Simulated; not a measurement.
### Question
Monolayer W$_{2}$CO$_{2}$ (M2XT2 MXene (fcc sites)-type, P-3m1 in the vacuum cell, 5 atoms) is relaxed with plane-wave PAW PBE. What in-plane lattice and thickness result?

### Answer
a = 3.110 Å; 4.49 Å between the outermost nuclei.

Electronic character: metallic. Work function: 5.87 eV. Gap with spin–orbit coupling: none. Highest zone-centre frequency: 778 cm⁻¹. Dynamical stability at Γ: no clearly imaginary mode.

The layer was typed in or built on a layer type; whether it exists free-standing was not checked. All values are for oxygen on the fcc sites; with oxygen on the hcp sites the layer may lie lower in energy and differ in lattice and electronic character. Symmetry was held in the PBE relaxation. No spin polarisation was allowed. No Hubbard U is applied. As this level gives no gap, phonon frequencies hold no LO–TO term and depend on the k-mesh and smearing (Fermi–Dirac, 0.1 eV here). Spin–orbit coupling is left out wherever it is not named.

Potentials: the later of the program's two PAW sets.
